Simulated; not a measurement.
A starting guess for ReSe₂:

```yaml
crystal:
  lattice:
    - [1.67906, 0.96941, 6.50108]
    - [-1.67906, 0.96941, 6.50108]
    - [0.00000, -1.93881, 6.50108]
  atoms:
    - { symbol: Re, position: [0.00000, 0.00000, 0.00000] }
    - { symbol: Se, position: [0.24770, 0.24770, 0.24770] }
    - { symbol: Se, position: [0.41900, 0.41900, 0.41900] }
```

Question: What pressure and largest force component does plane-wave PAW PBE+D3(BJ) find here?

Answer: -6.4 GPa and 0.48 eV/Å.

Question: Cell and atoms are relaxed under the start's symmetry. What changes?

Answer: The volume shrinks by 9.4 % and the energy changes by -37 meV/atom; space group R3m. Structure at the end of this first relaxation, on a coarse k-mesh:
```yaml
crystal:
  lattice:
    - [1.61171, 0.93052, 6.38925]
    - [-1.61171, 0.93052, 6.38925]
    - [0.00000, -1.86105, 6.38925]
  atoms:
    - { symbol: Re, position: [0.99986, 0.99986, 0.99986] }
    - { symbol: Se, position: [0.24420, 0.24420, 0.24420] }
    - { symbol: Se, position: [0.42263, 0.42263, 0.42263] }
```

The cell is a constructed one: a structure type filled with these elements; neither database checked (COD, Materials Project) lists it. COD files the formula under space group No. 2. Its standing as an ambient phase is unchecked. The PBE+D3(BJ) relaxation kept the symmetry of its start; whether a distortion lowers the energy is not shown. No spin polarisation was allowed. Spin–orbit coupling is left out wherever it is not named.

Potentials: the earlier of the program's two PAW sets.
